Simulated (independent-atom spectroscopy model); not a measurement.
## Electron backscattering and penetration of NaGa₄

Material: NaGa₄, density 5.024 g/cm³ (from a cell in the Crystallography Open Database). Monte Carlo simulation with 6000 electron tracks, free-atom Dirac elastic cross sections and the Joy-Luo stopping power; no straggling, secondaries or channelling.

Input settings:

```yaml
task: "sem"
elements: ["Na", "Ga"]
counts: [1, 4]
density: 5.024   # g/cm^3
beam_energy: [3, 15, 30]   # keV
tilt: 0   # deg
```

Beam tilt 0° from the normal.

```csv
beam (keV),backscatter coefficient,mean exit energy / beam energy,depth holding 99 % of tracks (nm),median deposition depth (nm),radius holding 90 % of exits (nm)
3,0.31,0.68,91,28,46
15,0.29,0.69,1200,360,640
30,0.30,0.69,3600,1100,2100
```

Run: 1.3 s of CPU time on 1 thread of Intel(R) Xeon(R) Processor @ 2.60GHz (shared host), peak memory 0.87 GiB.
